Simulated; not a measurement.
## Ce2O2S-type Gd2SeO2

Method: PBE+U (U_eff = 6 eV on Gd 4f), scalar-relativistic; collinear spin; PAW, 420 eV, Γ-centred 6×6×4 mesh, 0.05 eV Gaussian smearing. The datasets are the program's generated set soft_2.

```
CELL_PARAMETERS angstrom
3.91547 0.00000 0.00000
-1.95773 3.39089 0.00000
0.00000 0.00000 6.92701
ATOMIC_POSITIONS crystal
Gd 0.33333 0.66667 0.28964
Gd 0.66667 0.33333 0.71036
O 0.33333 0.66667 0.62570
O 0.66667 0.33333 0.37430
Se 0.00000 0.00000 0.00000
```

The start was a prototype's sites filled with these elements; the Crystallography Open Database holds the compound in this structure.

Magnetic state: ferromagnetic, site spin moments Gd 6.87 μB.

The run above is the reference. The same cell was run again with other input settings; several of them aren't fit for production, so the rows show the settings' effect and aren't properties of the material.

```tsv
keys changed	outcome	ΔE (meV/atom)	P (GPa)	gap on the mesh (eV)	cell moment (μB)	largest force component (eV/Å)	SCF iterations	rough core-seconds	new warnings
none (reference)	converged	0.0	0.0	1.93	14.00	0.007	–	–	–
basis.ecutrho_ratio: 4 → 12; accuracy: "medium"; hamiltonian.hubbard: {"sites": [{"species": "Gd", "l": "f", "u_eff": 6.0}]} → {"sites": [{"species": "Gd", "l": "f", "u_eff": 1.0}], "double_counting": "fll"}	converged	–	-0.7	1.57	14.00	0.063	12	23	–
hamiltonian.xc: "pbe" → "rpbe"; scf.lower_state_search: "off"	converged	–	3.0	2.06	14.00	0.100	20	40	–
kpoints.mp_grid.grid: [6, 6, 4] → [4, 4, 3]; scf.mixing.preconditioner: "kerker"	converged	2.5	0.1	2.31	14.00	0.002	14	13	–
hamiltonian.hubbard: {"sites": [{"species": "Gd", "l": "f", "u_eff": 6.0}]} → {"sites": [{"species": "Gd", "l": "f", "u_eff": 5.0}], "double_counting": "fll"}	converged	–	-0.1	1.94	14.00	0.012	12	22	–
hamiltonian.hubbard: {"sites": [{"species": "Gd", "l": "f", "u_eff": 6.0}]} → {"sites": [{"species": "Gd", "l": "f", "u_eff": 3.0}], "double_counting": "fll"}; scf.occupations.method: "gaussian" → "cold"; scf.occupations.width: 0.05 → 0.001; scf.algorithm: "density_mixing"	converged	–	-0.4	1.96	14.00	0.035	15	40	open shell order in doubt
scf.convergence.dr2_threshold: 1e-05; hamiltonian.hubbard: {"sites": [{"species": "Gd", "l": "f", "u_eff": 6.0}]} → {"sites": [{"species": "Gd", "l": "f", "u_eff": 1.0}], "double_counting": "amf"}	converged	–	-0.8	1.32	14.00	0.080	16	30	force scf threshold loose; stress scf threshold loose
scf.convergence.dr2_threshold: 1e-06; scf.eigensolver.kind: "davidson"; basis.precision: "f64"; scf.n_extra_bands: 2	refused	–	–	–	–	–	0	0.17	–
```

ΔE is the energy with the smearing extrapolated to zero. It is left out where the change alters the Hamiltonian or the spin treatment. The varied runs start from atomic densities (corrected by the program's trained start where that serves), with the default search for lower states unless a row changes it, while the reference went on from a saved state, so a magnet may end in another state whatever the setting.

- Message for «scf.convergence.dr2_threshold: 1e-06; scf.eigensolver.kind: "davidson"; basis.precision: "f64"; scf.n_extra_bands: 2»: inconsistent input (scf.n_extra_bands): n_bands = 34 cannot host the net starting moment |Σ_I m_I| = 14.0000 μB: with N_el = 64 the majority spin channel must hold (N_el + |M|)/2 = 39.0000 electrons at no more than one per band — at least 39 bands (34 bands cap the reachable moment at 2·n_bands − N_el = 4.0000 μB); …

What happens with these changes: crystal.symmetry: {"detect": false}; hamiltonian.pseudopotentials: {"kind": "paw", "source": "jth"}; hamiltonian.xc: "pbe" → "pbesol"?

outcome refused, SCF iterations 0, rough core-seconds 0.1. Message: inconsistent input (hamiltonian.pseudopotentials.source, hamiltonian.xc, hamiltonian.pseudopotentials.xc_functional): this build's library has no table of `source: jth` for `kind: paw` and the PBEsol files: it has one for `kind: paw` and the PBE files, or for `kind: paw` and the LDA files. Leave `source` out

What happens with these changes: scf.occupations.width: 0.05 → 0.005; hamiltonian.xc: "pbe" → "rpbe"; basis.ecutwfc: 420 → "300 eV"?

outcome converged, P (GPa) 3.0, gap on the mesh (eV) 2.07, cell moment (μB) 14.00, largest force component (eV/Å) 0.046, SCF iterations 11, rough core-seconds 15, new warnings cutoff below recommended.

Around-mean-field double counting counts from each spin's mean occupation, so it hardly shifts a half-filled, fully polarised shell: those rows don't show that a U is idle.

Of the reference: Spin–orbit coupling, which matters for such heavy elements, is left out. The run wasn't fully tested for a lower electronic state. Site moments are of spin, integrated over atomic spheres.

Hardware for the timed runs behind this: 4 threads of Arm Neoverse V1. The machines were shared, and the program was a development build.
